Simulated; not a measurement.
## La2Ge3

Computed with an electronic-structure code (plane waves, PAW, 500 eV cutoff): r²SCAN, scalar-relativistic, no spin polarisation, Γ-centred 10×10×10 mesh, 0.05 eV Gaussian smearing. The datasets are the program's generated set soft_2.

```
CELL_PARAMETERS angstrom
-2.06726 2.17877 7.31959
2.06726 -2.17877 7.31959
2.06726 2.17877 -7.31959
ATOMIC_POSITIONS crystal
Ge 0.40991 0.40991 0.00000
Ge 0.67762 0.17762 0.50000
Ge 0.57720 0.57720 0.00000
La 0.25045 0.75045 0.50000
La 0.99982 0.99982 0.00000
```

The chain of runs began from a structure of the Materials Project database, expanded in volume; all values here are this work's own. Such entries can be computed or ordered models and not known phases.

The run above is the reference. The same cell was run again with other input settings; several of them aren't fit for production, so the rows show the settings' effect and aren't properties of the material.

| keys changed | outcome | ΔE (meV/atom) | P (GPa) | gap on the mesh (eV) | cell moment (μB) | largest force component (eV/Å) | SCF iterations | rough core-seconds | new warnings |
| --- | --- | --- | --- | --- | --- | --- | --- | --- | --- |
| none (reference) | converged | 0.0 | 0.0 | metal | – | 0.008 | – | – | – |
| scf.occupations.width: 0.05 → null; scf.occupations.method: "gaussian" → "tetrahedron_uncorrected" | converged | 1.1 | 0.0 | metal | – | 0.023 | 9 | 120 | band table not solved further |
| basis.ecutwfc: 500 → "25.7 Ry" | converged | 8.9 | 0.0 | metal | – | 0.011 | 9 | 60 | cutoff below recommended |
| scf.convergence.dr2_threshold: 1e-09; scf.eigensolver.kind: "davidson" | converged | 0.0 | 0.0 | metal | – | 0.008 | 12 | 170 | stress scf threshold loose |
| scf.eigensolver.kind: "davidson"; basis.precision: "f64" | converged | 0.0 | 0.0 | metal | – | 0.008 | 10 | 210 | – |

These changes also left energy (to 0.1 meV/atom), pressure, gap, moment and forces as in the reference: scf.convergence.dr2_threshold: 1e-11.

ΔE is the energy with the smearing extrapolated to zero. It is left out where the change alters the Hamiltonian or the spin treatment. The varied runs start from atomic densities (corrected by the program's trained start where that serves), with the default search for lower states unless a row changes it.

What happens with these changes: scf.occupations.width: 0.05 → 0.3; scf.mixing.preconditioner: "local_kerker"; scf.n_extra_bands: 8?

outcome converged, ΔE (meV/atom) 0.3, P (GPa) 0.1, gap on the mesh (eV) metal, largest force component (eV/Å) 0.015, SCF iterations 8, rough core-seconds 100.

What happens with these changes: kpoints.mp_grid.grid: [10, 10, 10] → [15, 15, 15]?

outcome converged, ΔE (meV/atom) -0.2, P (GPa) 0.0, gap on the mesh (eV) metal, largest force component (eV/Å) 0.018, SCF iterations 10, rough core-seconds 300.

2 further runs (cut off, refused for memory, with changed atoms or starts, or in doubt) are left out.

Of the reference: Scalar-relativistic only: spin–orbit splittings of the heavy atoms' levels are missing.

Hardware for the timed runs behind this: 4 threads of Intel Xeon Platinum 8581C (Emerald Rapids). The hosts were shared, and the program was a development build.
